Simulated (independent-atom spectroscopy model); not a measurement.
## Pm₃Y: electron backscattering and penetration

Material: Pm₃Y, density 6.341 g/cm³ (from a DFT-relaxed cell). Monte Carlo simulation with 6000 electron tracks, free-atom Dirac elastic cross sections and the Joy-Luo stopping power; no straggling, secondaries or channelling.

Beam tilt 0° from the normal.

| beam (keV) | backscatter coefficient | mean exit energy / beam energy | depth holding 99 % of tracks (nm) | median deposition depth (nm) | radius holding 90 % of exits (nm) |
| --- | --- | --- | --- | --- | --- |
| 10 | 0.43 | 0.75 | 510 | 150 | 260 |
| 20 | 0.43 | 0.75 | 1500 | 440 | 820 |
| 25 | 0.44 | 0.75 | 2200 | 630 | 1100 |

Run: 2.1 s of CPU time on 1 thread of Intel(R) Xeon(R) Processor @ 2.60GHz (shared host), peak memory 0.87 GiB.
